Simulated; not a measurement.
CdI$_{2}$ (CdI2 type)

```yaml
crystal:
  lattice:
    - [4.24228, 0.00000, 0.00000]
    - [-2.12114, 3.67393, 0.00000]
    - [0.00000, 0.00000, 6.82527]
  atoms:
    - { symbol: Cd, position: [0.00000, 0.00000, 0.00000] }
    - { symbol: I, position: [0.33333, 0.66667, 0.25350] }
    - { symbol: I, position: [0.66667, 0.33333, 0.74650] }
```

In this cell atom 2 (I, nearest neighbour Cd at 2.999 Å; its periodic images, 4.2 Å or more away, move with it) is moved by s along Cartesian [111], unit vector (0.577, 0.577, 0.577); all other atoms and the cell stay fixed.

The numbers are results of PBE-D3(BJ) (plane waves to 420 eV, PAW, scalar-relativistic), not measurements. k mesh 7×7×4 (Γ-centred), Fermi-Dirac smearing 0.05 eV. The energy includes the smearing's −TS. F∥ is the force on the atom along that direction. CdI2 was relaxed with its symmetry unable to fall. Spin-orbit coupling is left out, though I is heavy. The PAW data are the program's earlier set. The zero of ΔE is the undisplaced structure.

Q: Estimate the ΔE (eV/cell) and F∥ (eV/Å) for s (Å) = -0.240, -0.120, -0.060, 0.060, 0.120.

A: 
```csv
s (Å),ΔE (eV/cell),F∥ (eV/Å)
-0.240,0.0751,0.686
-0.120,0.0171,0.298
-0.060,0.0041,0.139
0.060,0.0037,-0.122
0.120,0.0143,-0.227
```

(A displaced cell: forces are minus the slopes of the energy, force constants its curvatures, and phonons follow from these.)
